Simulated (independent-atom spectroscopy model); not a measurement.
## Microprobe k-ratios of La₅Cu₄P₄Cl₂O₄

Material: La₅Cu₄P₄Cl₂O₄, density 5.893 g/cm³ (from a DFT-relaxed cell). Simulated microprobe data: single-scattering Monte Carlo (8000 tracks, Dirac elastic cross sections, Joy-Luo stopping), k-ratios against notional pure-element standards, absorption on the way out, no fluorescence or Coster-Kronig feeding. H to Be give no line. Absorption of lines under 1 keV comes from tables that are poor there, so their k-ratios are uncertain by tens of per cent; lines near an edge of the matrix are ill-defined too.

Input settings:

```yaml
task: "epma"
elements: ["La", "Cu", "P", "Cl", "O"]
counts: [5, 4, 4, 2, 4]
density: 5.893   # g/cm^3
beam_energy: 20.0   # keV
take_off_angle: 40   # deg
```

Beam 20 keV at normal incidence, take-off angle 40°.

| line | mass share (%) | k-ratio | k / mass fraction | escaping fraction | mean depth (nm) |
| --- | --- | --- | --- | --- | --- |
| La Lα | 57.5 | 0.522 | 0.91 | 0.89 | 430 |
| Cu Kα | 21.0 | 0.209 | 0.99 | 0.93 | 370 |
| P Kα | 10.3 | 0.0652 | 0.64 | 0.49 | 490 |
| Cl Kα | 5.9 | 0.0464 | 0.79 | 0.64 | 470 |
| O Kα | 5.3 | 0.0247 | 0.47 | 0.19 | 530 |

Run: 1.2 s of CPU time on 1 thread of Intel(R) Xeon(R) Processor @ 2.60GHz (shared host), peak memory 0.87 GiB. The time includes the standards where they had not yet been cached.
